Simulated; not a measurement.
Zn2SnO4:
```
Zn2SnO4
1.0
    0.00000     4.31826     4.31826
    4.31826     0.00000     4.31826
    4.31826     4.31826     0.00000
Zn Sn O
4 2 8
Cartesian
  5.39783   5.39783   5.39783
  5.39783   3.23870   3.23870
  3.23870   5.39783   3.23870
  3.23870   3.23870   5.39783
  2.15913   2.15913   2.15913
  0.00000   0.00000   0.00000
  7.49243   7.49243   7.49243
  7.49243   5.46236   5.46236
  5.46236   7.49243   5.46236
  5.46236   5.46236   7.49243
  3.30323   3.30323   3.30323
  3.30323   5.33330   5.33330
  5.33330   3.30323   5.33330
  5.33330   5.33330   3.30323
```

Relaxed with PBEsol. Special points in fractions of this cell's reciprocal vectors: Γ (0.000, 0.000, 0.000); X (0.500, 0.000, 0.500); U (0.625, 0.250, 0.625); K (0.375, 0.375, 0.750); L (0.500, 0.500, 0.500); W (0.500, 0.250, 0.750).

Q: List the band energies nearest the valence-band maximum at these points for plane-wave PAW PBEsol.

A: In eV from the valence-band maximum; about four levels below and three above (degenerate sets whole), none deeper than 8.9 eV; points with the same levels are listed once.

| k | below | above |
|---|---|---|
| Γ | -0.08 -0.08 -0.08 0.00 0.00 | 0.44 2.74 4.56 4.56 4.56 |
| X | -0.63 -0.63 -0.11 -0.11 | 3.63 3.63 6.08 6.08 |
| U | -0.91 -0.76 -0.33 -0.11 | 3.52 3.66 5.25 |
| L | -0.71 -0.71 -0.39 -0.10 -0.10 | 2.77 3.06 5.78 5.78 |
| W | -0.85 -0.85 -0.27 -0.27 | 3.65 3.65 5.49 5.49 |

Space group Fd-3m (spinel). The cell is a constructed one: a structure type filled with these elements; the Crystallography Open Database copy checked does not list it. It is a hypothetical normal spinel, with Sn on the tetrahedral and Zn on the octahedral sites; real Zn2SnO4 is an inverse spinel, with Zn on the tetrahedral sites and Zn and Sn sharing the octahedral ones, so these levels and this gap aren't those of the real material. The cell was relaxed with PBEsol under the symmetry of its start; whether a distortion lowers the energy is not shown. Spin–orbit coupling is left out wherever it is not named.

Potentials: the earlier of the program's two PAW sets. The files were generated under PBE; for other functionals the program regenerates the frozen cores, and for LDA and PBEsol the local potential too.
